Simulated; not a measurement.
Understanding fluorite-structured ThTe2 from first principles

Level of theory: DFT, PBEsol, scalar-relativistic, no spin polarisation; plane waves to 420 eV with PAW datasets, 8×8×8 k-mesh, Gaussian smearing of 0.05 eV. The datasets are the program's generated set soft_2.

The start was a prototype's sites filled with these elements, not a measured cell.

The relaxed structure (symmetry read at 0.01 Å). The structure is cubic, space group Fm-3m (No. 225). The conventional cell has a = 7.435 Å, b = 7.435 Å, c = 7.435 Å, α = 90.00°, β = 90.00°, γ = 90.00°. Around Th (site symmetry m-3m) lie 8 Te at 3.22 Å. Te (site symmetry -43m) has 4 Th at 3.22 Å as nearest neighbours. (Neighbours are counted to 15 % beyond the shortest distance.)

Results at this level of theory:

- Volume: 34.25 Å³/atom
- Band gap: 0.71 eV
- Smallest direct gap: 0.71 eV
- f electrons (orthogonalised atomic orbitals): Th 0.72
- Formation energy from the elements (0 K, uncorrected): -1.10 eV/atom
- Bulk modulus (Birch–Murnaghan): 62 GPa
- Pressure derivative B0′: 4.1
- Shear modulus (Hill): 10.4 GPa
- Young's modulus: 30 GPa
- Poisson's ratio: 0.42
- Elastically stable: barely (least eigenvalue 2.3 GPa), so the shear moduli are uncertain

Task: Should it be a metal or an insulator?

Result: Formal charges Th⁴⁺, Te²⁻ balance and leave closed shells on every ion, so a band insulator is expected, and the gap is 0.71 eV.

Task: What kind of gap is it?

Result: It is direct, 0.71 eV. Within 0.6 eV of the edges the projected states are 71 % Te 5p at the top of the valence band and 69 % Th 6d at the bottom of the conduction band. The valence edge mixes anion p with metal states, so the bond is partly covalent and the gap isn't a plain transfer from Te to Th.

Shannon's ionic radii give a check on the bond lengths: Th⁴⁺ with 8 neighbours 1.05 Å + Te²⁻ 2.21 Å (six-fold value) = 3.26 Å against a computed mean of 3.22 Å. Sums and bonds agree within 3 %, so ion sizes set the bond lengths.

Task: How stiff is it, in energy terms?

Result: B0·V0 = 61.9 GPa × 34.24 Å³ = 13.24 eV/atom sets the scale: near the minimum ΔE ≈ ½ B0 V0 x², with x = V/V0 − 1, and a pressure of 0.6 GPa squeezes the volume by about 1 %. At the ends of the curve: x = −4.0 % predicts 10.5 meV/atom and the run gives 11.2; x = +4.0 % predicts 10.7 meV/atom and the run gives 10.0. The curve is steeper than the parabola on the compressed side and flatter on the expanded side: the bulk modulus rises with pressure.

Semilocal functionals underestimate band gaps, commonly by a third or more. Scalar-relativistic only: spin–orbit splittings of the heavy atoms' levels are missing.

Wall-clock times with 3 atoms in the input, where recorded: PBEsol single point (5 runs), 2.2 to 7.7 s each; PBEsol elastic-constant run, 41 s. They ran on 4 threads (processor not recorded). Each time covers all that its run computed. The program was a development build.
